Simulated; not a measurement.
Relaxed TlBr (CsCl type):

```
TlBr
1.0
    8.10641     0.00000     0.00000
    4.05321     4.05321     0.00000
    0.00000     0.00000     4.05321
Tl Br
2 2
Cartesian
  0.00000   0.00000   0.00000
  4.05321   0.00000   0.00000
  2.02660   2.02660   2.02660
  6.07981   2.02660   2.02660
```

A phonon eigenvector at M = (0.5, 0.5, 0.0) is frozen into this cell: atom i moves by Q times the vector below, so Q is the largest atomic displacement, in Å. The cell is held. (q is in reciprocal vectors of the primitive cell; the cell shown is doubled to hold the pattern.)

```csv
atom,x,y,z
Br3,0.000,0.000,1.000
Br4,0.000,0.000,-1.000
```

Atoms not listed stay in place.

Method: PBE (plane waves to 420 eV, PAW, scalar-relativistic). k mesh 8×8×8 (Γ-centred), Fermi-Dirac smearing 0.05 eV. E stands for the smeared free energy. Stress and pressure are positive under compression. Spin-orbit coupling is left out, though Tl is heavy. TlBr was relaxed with its symmetry unable to fall. The zero of ΔE is the undisplaced structure.

### Question
Predict the ΔE (eV/cell) and P (GPa) at Q (Å) = -0.100, -0.050, -0.017, 0.017, 0.050, 0.100.

### Answer
```json
[
 {"Q (Å)": "-0.100", "ΔE (eV/cell)": "0.0018", "P (GPa)": "0.05"},
 {"Q (Å)": "-0.050", "ΔE (eV/cell)": "0.0004", "P (GPa)": "0.01"},
 {"Q (Å)": "-0.017", "ΔE (eV/cell)": "0.0000", "P (GPa)": "-0.01"},
 {"Q (Å)": "0.017", "ΔE (eV/cell)": "0.0000", "P (GPa)": "-0.01"},
 {"Q (Å)": "0.050", "ΔE (eV/cell)": "0.0004", "P (GPa)": "0.01"},
 {"Q (Å)": "0.100", "ΔE (eV/cell)": "0.0018", "P (GPa)": "0.05"}
]
```

(A displaced cell: forces are minus the slopes of the energy, force constants its curvatures, and phonons follow from these.)
